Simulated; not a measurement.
## Hypothetical BiWN3 (space group R3c), frozen-phonon scan

Relaxed hypothetical BiWN3 (space group R3c):

```
BiWN3
1.0
    2.84166     1.64063     4.78600
   -2.84166     1.64063     4.78600
    0.00000    -3.28127     4.78600
W Bi N
2 2 6
Direct
  0.73861   0.73861   0.73861
  0.23861   0.23861   0.23861
  0.50726   0.50726   0.50726
  0.00726   0.00726   0.00726
  0.40209   0.52745   0.95758
  0.95758   0.40209   0.52745
  0.52745   0.95758   0.40209
  0.02745   0.90209   0.45758
  0.45758   0.02745   0.90209
  0.90209   0.45758   0.02745
```

The atoms are displaced by Q × the pattern below (from a DFPT mode at Γ, largest move 1; Q in Å), at fixed cell.

| atom | x | y | z |
|---|---|---|---|
| W1 | 0.000 | 0.000 | -1.000 |
| W2 | 0.000 | 0.000 | 1.000 |
| Bi3 | 0.000 | 0.000 | 0.361 |
| Bi4 | 0.000 | 0.000 | -0.361 |
| N5 | 0.385 | 0.023 | 0.420 |
| N6 | -0.213 | 0.322 | 0.420 |
| N7 | -0.173 | -0.345 | 0.420 |
| N8 | 0.385 | -0.023 | -0.420 |
| N9 | -0.173 | 0.345 | -0.420 |
| N10 | -0.213 | -0.322 | -0.420 |

All values below come from PBE (plane waves to 420 eV, PAW, scalar-relativistic). k mesh 7×7×7 (Γ-centred), Fermi-Dirac smearing 0.05 eV. The energy includes the smearing's −TS. Stress and pressure are positive under compression. BiWN3 is run without spin polarisation. BiWN3 was placed on the given prototype; in this space group it isn't among the measured cells at hand, so it is a hypothetical phase, unless it forms under other conditions. BiWN3 was relaxed with its symmetry unable to fall. Spin-orbit coupling is left out, though Bi and W are heavy. ΔE is measured from the undisplaced structure.

| Q (Å) | ΔE (meV/cell) | −dE/dQ from forces (eV/Å) | P (GPa) |
|---|---|---|---|
| -0.180 | 1112 | 12.297 | 3.79 |
| -0.150 | 773 | 10.280 | 2.63 |
| -0.120 | 495 | 8.240 | 1.69 |
| -0.090 | 279 | 6.187 | 0.95 |
| -0.060 | 124 | 4.127 | 0.42 |
| -0.030 | 31 | 2.064 | 0.11 |
| 0.000 | 0 | 0.000 | 0.00 |
| 0.030 | 31 | -2.064 | 0.11 |
| 0.060 | 124 | -4.127 | 0.42 |
| 0.090 | 279 | -6.187 | 0.95 |
| 0.120 | 495 | -8.240 | 1.69 |
| 0.150 | 773 | -10.280 | 2.63 |
| 0.180 | 1112 | -12.297 | 3.79 |

Derived quantities:

* **Energy at Q = 0.180 Å**: 1112 meV/cell
* **Space group of the distorted cell**: R3 (No. 146), lowered from R3c
* **Symmetry of the curve**: even: the same for both signs
* **Shape of the curve**: a single well with its minimum at or next to zero displacement
* **Harmonic wavenumber from the curvature (finite differences)**: 204 cm⁻¹

The 13 points together took roughly 5 core-minutes.

(A displaced cell: forces are minus the slopes of the energy, force constants its curvatures, and phonons follow from these.)
